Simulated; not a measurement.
**Is this Cd₃Se stable against decomposition?**

Method: DFT PBE, scalar-relativistic, plane waves, PAW. All cells share a 420 eV cutoff and Γ-centred k meshes spaced at most about 0.3 Å⁻¹ (about 0.25 or finer for metals, 2π included). No spin polarisation.

Formation energies are uncorrected and refer to the elements' standard structures at the same level.

Temperature and zero-point effects are left out. The reference form of Se is held partly by dispersion forces, which this level lacks.

The competitors are the elements and 2 reference phases of this chemical system (from databases or known types: CdSe, CdSe2), relaxed at the same level; other known phases may be missing.

The candidate was reached from: random cell.

```cif
data_structure
_symmetry_space_group_name_H-M 'P4/mmm'
_symmetry_Int_Tables_number 123
_cell_length_a 3.8778
_cell_length_b 3.8778
_cell_length_c 9.1779
_cell_angle_alpha 90.000
_cell_angle_beta 90.000
_cell_angle_gamma 90.000
_cell_volume 138.01
loop_
_atom_site_label
_atom_site_type_symbol
_atom_site_symmetry_multiplicity
_atom_site_Wyckoff_symbol
_atom_site_fract_x
_atom_site_fract_y
_atom_site_fract_z
_atom_site_occupancy
Cd1 Cd 2 g 0.00000 0.00000 0.67044 1
Cd2 Cd 1 a 0.00000 0.00000 0.00000 1
Se1 Se 1 c 0.50000 0.50000 0.00000 1
```

The lowest competing mixture at this composition:

```json
{"phase": "Cd", "space group": "-", "source": "element", "share of atoms": "0.5000", "ΔE_f (eV/atom)": "-0.0060"}
{"phase": "CdSe", "space group": "F-43m (No. 216)", "source": "Materials Project", "share of atoms": "0.5000", "ΔE_f (eV/atom)": "-0.633"}
```

The lowest database cell of Cd (-0.0060) lies slightly below the reference, hence the non-zero entry.

Task: What are the hull's energy here, the candidate's formation energy and its margin?

Result: The hull lies at -0.320 eV/atom, the weighted sum of the last column. The candidate has 0.068 eV/atom, which is 0.39 eV/atom above it. The candidate matches no cell in the subsets of the Crystallography Open Database and the Materials Project at hand. The margin is far too high for a likely synthesis.
